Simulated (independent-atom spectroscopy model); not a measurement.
k-ratios are calculated against notional pure-element standards by Monte Carlo with 8000 tracks; absorption is included, secondary fluorescence is not, and H to Be give no line.

**Question.** At 15 keV and take-off angle 40° a compound of density 6.267 g/cm³ gives the k-ratios Ce Lα 0.486, Si Kα 0.153, Ni Kα 0.241. It holds only these elements. What is its simplest formula?

**Answer.** The composition follows by iterating the matrix correction: CeSi₂Ni, with mass fractions Ce 55.0 %, Si 22.0 %, Ni 23.0 %. The matrix corrections, mass fraction over k-ratio, are Ce 1.13, Si 1.44, Ni 0.96; the escaping fractions of the generated X-rays are Ce 0.94, Si 0.54, Ni 0.95.

Run: 0.68 s of CPU time on 1 thread of Intel(R) Xeon(R) Processor @ 2.60GHz (shared host), peak memory 0.87 GiB. The time includes the standards where they had not yet been cached.
